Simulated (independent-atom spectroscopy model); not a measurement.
**Electron backscattering and penetration of MgCrSi₂O₆**

Material: MgCrSi₂O₆, density 3.337 g/cm³ (from a DFT-relaxed cell). Monte Carlo simulation with 6000 electron tracks, free-atom Dirac elastic cross sections and the Joy-Luo stopping power; no straggling, secondaries or channelling.

Beam tilt 30° from the normal.

```csv
beam (keV),backscatter coefficient,mean exit energy / beam energy,depth holding 99 % of tracks (nm),median deposition depth (nm),radius holding 90 % of exits (nm)
2,0.21,0.63,55,18,33
3,0.21,0.63,100,35,64
25,0.19,0.63,3700,1300,2500
```

Run: 0.75 s of CPU time on 1 thread of Intel(R) Xeon(R) Processor @ 2.60GHz (shared host), peak memory 0.87 GiB.
